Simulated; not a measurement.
Ti (bcc (W type)), relaxed and computed with several functionals (plane waves, PAW).

| functional | a (Å) | B₀ by P(V) fit (GPa) |
|---|---|---|
| PBEsol | ? | ? |
| r²SCAN | 3.252 | 111 |
| LDA | 3.165 | 119 |

Task: Some entries are withheld; supply them.

Result: 
- PBEsol, a (Å): 3.210
- PBEsol, B₀ by P(V) fit (GPa): 113

Not the usual ambient phase: Ti, bcc (W type). Unstable at this level: Ti, bcc (W type) with PBEsol; Ti, bcc (W type) with r²SCAN; Ti, bcc (W type) with LDA. All cells were relaxed under the symmetry of their starts (and spin orders); stability against distortions was not tested throughout. Rows with no word on spin ran without spin polarisation.

Potentials: the earlier of the program's two PAW sets. The files were generated under PBE; for other functionals the program regenerates the frozen cores, and for LDA and PBEsol the local potential too.

The program is a plane-wave DFT code.
